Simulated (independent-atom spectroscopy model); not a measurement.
X-ray reflectivity of La / GaN

Calculated: specular X-ray reflectivity by Parratt recursion with Névot-Croce roughness and Henke factors; no beam divergence or background; θ is the grazing angle of incidence, not 2θ. Photon energy 8047.8 eV; layers from the top.

| layer | density (g/cm³) | thickness (nm) | roughness of its top (nm) |
| --- | --- | --- | --- |
| La | 5.76 | 2.36 | 0.27 |
| GaN | 6.15 | substrate | 0.7 |

(θ (°), log₁₀ R): (0.100, -0.03), (0.150, -0.05), (0.200, -0.07), (0.250, -0.09), (0.300, -0.13), (0.350, -0.64), (0.400, -1.26), (0.450, -1.65), (0.500, -1.94), (0.550, -2.19), (0.600, -2.40), (0.650, -2.58), (0.700, -2.73), (0.750, -2.86), (0.800, -2.97), (0.850, -3.07), (0.900, -3.16), (0.950, -3.24), (1.000, -3.31), (1.050, -3.38), (1.100, -3.45), (1.150, -3.51), (1.200, -3.58), (1.250, -3.64), (1.300, -3.71), (1.350, -3.77), (1.400, -3.84), (1.450, -3.91), (1.500, -3.97), (1.550, -4.04), (1.600, -4.11), (1.650, -4.18), (1.700, -4.25), (1.750, -4.32), (1.800, -4.39), (1.850, -4.45), (1.900, -4.52), (1.950, -4.59), (2.000, -4.65), (2.050, -4.71), (2.100, -4.77), (2.150, -4.83), (2.200, -4.89), (2.250, -4.95), (2.300, -5.00), (2.350, -5.06), (2.400, -5.11), (2.450, -5.16), (2.500, -5.21), (2.550, -5.26), (2.600, -5.31), (2.650, -5.36), (2.700, -5.41), (2.750, -5.46), (2.800, -5.50), (2.850, -5.55), (2.900, -5.60), (2.950, -5.65), (3.000, -5.69), (3.050, -5.74)

The reflectivity stays below one half from 0.35° on. Away from its ends the grid shows no minima deeper than 0.02 in log₁₀ R, and log₁₀ R is -5.7 at 3.05°.
